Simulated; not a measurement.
ZrTlCuS3:
```xyz
12
Lattice="1.8170 -6.8417 0.0000 1.8170 6.8417 0.0000 0.0000 0.0000 9.5608" Properties=species:S:1:pos:R:3 pbc="T T T"
Zr     0.0000     0.0000     0.0000
Zr     0.0000     0.0000     4.7804
Tl     1.8170    -3.3622     7.1706
Tl     1.8170     3.3622     2.3902
Cu     1.8170    -0.4994     2.3902
Cu     1.8170     0.4994     7.1706
S      1.8170    -1.7304     0.5056
S      1.8170     1.7304     9.0553
S      1.8170     1.7304     5.2860
S      1.8170    -1.7304     4.2749
S      1.8170    -5.9532     2.3902
S      1.8170     5.9532     7.1706
```

Relaxed with LDA. Special points in fractions of this cell's reciprocal vectors: Γ (0.000, 0.000, 0.000); Y (-0.500, 0.500, 0.000); C0 (-0.268, 0.732, 0.000); Σ0 (0.268, 0.268, 0.000); Z (0.000, 0.000, 0.500); A0 (0.268, 0.268, 0.500); E0 (-0.268, 0.732, 0.500); T (-0.500, 0.500, 0.500); S (0.000, 0.500, 0.000); R (0.000, 0.500, 0.500).

Question: List the band energies nearest the valence-band maximum at these points for plane-wave PAW LDA with spin–orbit coupling.

Answer: In eV from the valence-band maximum; about four levels below and three above (degenerate sets whole), none deeper than 8.9 eV; points with the same levels are listed once.

```
k                     below                above
--  -----------------------  -------------------
Γ   -0.11 -0.11 -0.04 -0.04  0.50 0.50 0.84 0.84
Y     -0.16 -0.16 0.00 0.00  0.62 0.62 0.70 0.70
C0  -1.08 -1.08 -1.00 -1.00  0.91 0.91 1.04 1.04
Z   -0.40 -0.40 -0.40 -0.40  0.81 0.81 0.81 0.81
A0  -0.97 -0.97 -0.96 -0.96  1.03 1.03 1.14 1.14
T   -0.41 -0.41 -0.41 -0.41  0.64 0.64 0.64 0.64
S   -0.93 -0.93 -0.91 -0.91  0.87 0.87 1.01 1.01
R   -0.99 -0.99 -0.99 -0.99  1.02 1.02 1.02 1.02
```

Space group Cmcm. The workflow started from a Materials Project entry (that database holds measured and hypothetical structures alike); the Crystallography Open Database copy checked does not list it. Its standing as an ambient phase is unchecked. The cell was relaxed with LDA under the symmetry of its start; whether a distortion lowers the energy is not shown. No spin polarisation was allowed. The crystal consists of anionic Zr–Cu–S layers held together by Tl⁺ ions between them; no dispersion correction was used.

Potentials: the later of the program's two PAW sets.
